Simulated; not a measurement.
Input file:

```yaml
crystal:
  lattice:
    - [2.947119497, 0.02879987, 0.0071999675]
    - [0.02879987, 2.947119497, 0.0071999675]
    - [0.0131985525, 0.0131985525, 5.3647364434]
  atoms:
    - { symbol: Si, position: [0.5230471284, 0.4893816695, 0.7235592433] }
    - { symbol: Si, position: [0.5106183305, 0.4769528716, 0.2764407567] }
    - { symbol: Ru, position: [-0.033665459, 0.033665459, 0.0] }
basis:
  ecutwfc: 420
kpoints:
  mp_grid: { grid: [12, 12, 8] }
hamiltonian:
  xc: pbesol
scf:
  occupations: { method: gaussian, width: 0.1 }
output:
  forces: true
  stress: true
  eigenvalues: true
```

Launched with
```bash
dft run input.yaml --threads 1 --pin off --max-ram 1331MiB --backend cpu --events-out ev --progress --plain --runs-dir out
```

All numbers below come from an electronic-structure code, DFT PBEsol, scalar-relativistic, plane waves, PAW.

Abridged output (iterations and final results):

```
SCF iter   1: F=—  HF=-7060.654326 eV  |F-HF|=—  |Δ(HF+E_count)|=         —  Δρ=5.69e-3  dr2=2.29e-2  ethr=1.77e-3  ⟨swp⟩=5.1  Hψ=27201  notcnv=0
SCF iter   2: F=—  HF=-7060.651967 eV  |F-HF|=—  |Δ(HF+E_count)|=   2.36e-3  Δρ=3.13e-3  dr2=9.30e-3  ethr=9.54e-5  ⟨swp⟩=1.0  Hψ=7693  notcnv=0
SCF iter   3: F=—  HF=-7060.650192 eV  |F-HF|=—  |Δ(HF+E_count)|=   1.77e-3  Δρ=7.01e-4  dr2=7.33e-4  ethr=3.88e-5  ⟨swp⟩=2.0  Hψ=6983  notcnv=0
SCF iter   4: F=—  HF=-7060.650025 eV  |F-HF|=—  |Δ(HF+E_count)|=   1.67e-4  Δρ=2.28e-4  dr2=2.03e-5  ethr=3.05e-6  ⟨swp⟩=2.1  Hψ=7396  notcnv=0
SCF iter   5: F=—  HF=-7060.650067 eV  |F-HF|=—  |Δ(HF+E_count)|=   4.19e-5  Δρ=5.81e-5  dr2=2.25e-6  ethr=8.45e-8  ⟨swp⟩=2.3  Hψ=7687  notcnv=0
SCF iter   6: F=—  HF=-7060.650067 eV  |F-HF|=—  |Δ(HF+E_count)|=   9.19e-8  Δρ=1.89e-5  dr2=1.44e-7  ethr=9.36e-9  ⟨swp⟩=2.5  Hψ=7198  notcnv=0
SCF iter   7: F=-7060.650067 eV  HF=-7060.650067 eV  |F-HF|=5.35e-10  |Δ(HF+E_count)|=   3.73e-9  Δρ=2.96e-6  dr2=3.56e-9  ethr=4.17e-10  ⟨swp⟩=4.8  Hψ=21286  notcnv=0
SCF 1 converged in 7 iterations: F = -7060.650067 eV  dr2 = 3.56e-9
SCF converged after 7 iterations
Free energy (F): -7060.650067 eV
Harris-Foulkes:  -7060.650067 eV  (|F-HF|=5.35e-10)
Internal energy: -7060.646671 eV  (E = F + TS)
E sigma→0 (E₀):  -7060.648369 eV
Entropy (-TS):   -0.003396 eV (-1.132 meV/atom)
Fermi energy:    13.125109 eV
--- Per-component energies (eV) ---
  E_band       = -163.398141
  E_kinetic    = 597.327997
  E_local      = -2531.366543  (includes V_loc(G=0)·N_el)
  E_nonlocal   = 395.199991
  E_hartree    = 968.497068
  E_xc         = -299.994095
  E_vxc        = -333.933930  (∫ρ·V_xc dr)
  E_paw        = -4397.258184  (= ΣΔE_a)
  E_vpaw       = -227.619672  (= ΣTr[D̂ρ^β])
  E_aug_tail   = -0.000179  (compensation charges beyond the density's cutoff)
  E_ewald      = -1793.369143
  E_core_change = 0.316417  (= ΣΔE_core)
  E_smearing   = -0.003396  (= −TS)
--- Forces (eV/Å), atoms counted from 1 ---
  atom   1  Si    -0.38566220     0.29646828    -0.06699127
  atom   2  Si    -0.29646828     0.38566220     0.06699127
  atom   3  Ru     0.68214046    -0.68214046     0.00000000
--- Stress (GPa, compression-positive) ---
      -12.541030      -4.443246      -0.169414
       -4.443246     -12.541030      -0.169414
       -0.169412      -0.169412     -10.528845
  P = ⅓ Tr σ = -11.8703 GPa (-118.703 kbar)
--- Band table (eV; the first three rows and the last of 320) ---
  k-point 0: bands = ["-59.7686", "-29.8122", "-29.7784", "-29.7090", "0.7046", "5.1707", "5.9239", "8.4225", "10.8245", "11.1038", "11.2625", "12.2156", "16.2405", "16.2720", "19.1136", "19.8794"]
  k-point 1: bands = ["-59.7686", "-29.8122", "-29.7784", "-29.7090", "0.7873", "4.4573", "6.6641", "8.4249", "10.7908", "11.0938", "11.3005", "12.2155", "16.3346", "16.3787", "18.6833", "19.3093"]
  k-point 2: bands = ["-59.7686", "-29.8122", "-29.7784", "-29.7090", "1.0334", "3.5436", "7.6186", "8.4306", "10.7149", "11.0676", "11.3948", "12.2147", "16.5713", "16.6823", "17.8250", "18.7603"]
  k-point 319: bands = ["-59.7302", "-30.0214", "-29.9961", "-29.6560", "4.8896", "6.9984", "7.3989", "7.8832", "10.4605", "10.5083", "11.4819", "13.3979", "13.5857", "13.7561", "15.0813", "15.2022"]
```

Self-consistency was reached.

Cost: the PBEsol single point behind this (3 atoms in its input) took 24 s on one thread (processor not recorded). The program was a development build.
